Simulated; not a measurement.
**Energy ranking of TaVN₂ structures**

Level of theory: DFT PBE, scalar-relativistic, plane waves, PAW. Settings: cutoff 420 eV, Γ-centred meshes spaced at most about 0.3 Å⁻¹, and about 0.25 Å⁻¹ or finer for metals (2π included), Gaussian smearing. Spin is collinear in cells that carry moments; the others ran without spin or lost their moments.

Energies over the elements count from the elements' standard structures at the same level (N₂ as a molecule), with no fitted energy shifts.

Temperature and zero-point effects are left out. Only the structures computed here compete, so a lower one can exist. The k mesh leaves some 4 meV/atom of noise in the energy of each metallic cell. Spin–orbit coupling, which can matter for Ta, is left out. The magnetic state reached may not be the lowest.

Invented guesses and database cells were relaxed alike, and ends that match in structure, energy and magnetic state were merged. ΔE counts from the first row. Coordination counts N atoms around Ta and V (those within 1.25 times the shortest such distance or 1.15 times the sum of covalent radii; a plus sign parts nearer from farther groups; the shortest distance is added where it is long for a bond). The ends were matched against large subsets of the Crystallography Open Database and the Materials Project, so a missing match doesn't prove that a structure is unreported.

| # | reached from | type and space group | atoms | Å³/atom | coordination | ΔE (meV/atom) | gap on mesh (eV) | moments | in databases |
| --- | --- | --- | --- | --- | --- | --- | --- | --- | --- |
| 1 | a Materials Project cell | P4/mmm (No. 123) | 4 | 10.0 | Ta 6, V 6 | 0 | 0.00 | parallel, 0.9 μB | Materials Project |
| 2 | random cell | Pmmm (No. 47) | 4 | 17.1 | Ta 4, V 8+8 from 3.5 Å | 1631 | 0.00 | parallel, 2.5 μB | no match |
| 3 | random cell | I4/mmm (No. 139) | 4 | 15.0 | Ta 2, V 2 | 1702 | 0.00 | none | no match |
| 4 | random cell | P6/mmm (No. 191) | 4 | 15.3 | Ta 2, V 2 | 1702 | 0.00 | none | no match |

The lowest: Space group P4/mmm (No. 123), tetragonal, a = 3.049 Å, c = 4.286 Å. Ta is surrounded by 6 N at 2.14–2.16 Å, 8 V at 3.04 Å and 4 Ta at 3.05 Å; V is surrounded by 6 N at 2.14–2.16 Å, 8 Ta at 3.04 Å and 4 V at 3.05 Å; N on its first site is surrounded by 2 Ta at 2.14 Å and 4 V at 2.16 Å; N on its second site has 2 V at 2.14 Å and 4 Ta at 2.16 Å. Its energy over the elements is −0.93 eV/atom. Whether it is stable depends on the other phases of the system, which aren't compared here. Materials Project cells can be hypothetical, and an observed structure of this formula, if there is one, may be missing.

```
Ta V N
1.0
     3.04888    0.00000    0.00000
     0.00000    3.04888    0.00000
     0.00000    0.00000    4.28620
Ta V N
1 1 2
Direct
  0.00000 0.00000 0.00000
  0.50000 0.50000 0.50000
  0.00000 0.00000 0.50000
  0.50000 0.50000 0.00000
```

The second: Space group Pmmm (No. 47), orthorhombic, a = 2.758 Å, b = 4.453 Å, c = 5.572 Å. Around Ta lie 4 N at 2.11 Å, 2 Ta at 2.76 Å and 2 V at 2.79 Å; V has 2 V at 2.76 Å and 2 Ta at 2.79 Å; around N lie 1 N at 1.26 Å and 2 Ta at 2.11 Å. Counting N atoms around Ta and V, the first has Ta 6, V 6 and the second has Ta 4, V 8+8 from 3.5 Å. The second holds N–N pairs (shortest 1.26 Å); in the first the shortest N–N distance is 3.04 Å. Cells relaxed within their symmetry can be saddle points.

```cif
data_structure
_symmetry_space_group_name_H-M 'P 1'
_symmetry_Int_Tables_number 1
_cell_length_a 2.7580
_cell_length_b 4.4527
_cell_length_c 5.5723
_cell_angle_alpha 90.000
_cell_angle_beta 90.000
_cell_angle_gamma 90.000
_cell_volume 68.43
loop_
_atom_site_label
_atom_site_type_symbol
_atom_site_fract_x
_atom_site_fract_y
_atom_site_fract_z
_atom_site_occupancy
Ta1 Ta 0.00000 0.00000 0.00000 1
V1 V 0.00000 0.00000 0.50000 1
N1 N 0.50000 0.64171 0.00000 1
N2 N 0.50000 0.35829 0.00000 1
```

Some candidate types were left out of the draw beforehand, so a known form may be missing.
